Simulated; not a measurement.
K₂HgO₂:
```
K2HgO2
1.0
   -1.99872     1.99872     7.03244
    1.99872    -1.99872     7.03244
    1.99872     1.99872    -7.03244
K Hg O
2 1 2
Cartesian
  0.00000   0.00000   9.40967
  0.00000   0.00000   4.65521
  0.00000   0.00000   0.00000
  0.00000   0.00000  12.07988
  0.00000   0.00000   1.98499
```

Relaxed with PBE. Special points in fractions of this cell's reciprocal vectors: Γ (0.000, 0.000, 0.000); X (0.000, 0.000, 0.500); P (0.250, 0.250, 0.250); N (0.000, 0.500, 0.000); M (0.500, 0.500, -0.500); S (0.270, 0.730, -0.270); S0 (-0.270, 0.270, 0.270); R (-0.040, 0.040, 0.500); G (0.500, 0.500, -0.040).

Problem. List the band energies nearest the valence-band maximum at these points for PBE (plane waves, PAW).

Solution. In eV from the valence-band maximum; about four levels below and three above (degenerate sets whole), none deeper than 8.9 eV; points with the same levels are listed once.

```json
[
 {"k": "Γ", "below": "-0.82 -0.82 0.00 0.00", "above": "2.19 5.80 5.92"},
 {"k": "X", "below": "-1.31 -1.27 -0.26 -0.22", "above": "3.31 3.62 4.61"},
 {"k": "P", "below": "-1.29 -1.29 -0.24 -0.24", "above": "3.46 3.46 4.68"},
 {"k": "N", "below": "-1.66 -1.01 -0.62 -0.23", "above": "2.34 3.82 6.69"},
 {"k": "M", "below": "-0.78 -0.78 -0.01 -0.01", "above": "3.19 4.20 5.75"},
 {"k": "S", "below": "-1.72 -1.00 -0.61 -0.23", "above": "2.38 3.87 6.58"},
 {"k": "R", "below": "-1.30 -1.27 -0.27 -0.21", "above": "3.34 3.57 4.64"}
]
```

Space group I4/mmm. The workflow started from a Materials Project entry (that database holds measured and hypothetical structures alike); the Crystallography Open Database files this formula in space group No. 139, but the cells were not matched. Whether it is the stable phase at ambient conditions was not checked. The PBE relaxation kept the symmetry of its start; whether a distortion lowers the energy is not shown. Scalar-relativistic: spin–orbit coupling is off unless named, which matters more the heavier the elements.

Potentials: the later of the program's two PAW sets.
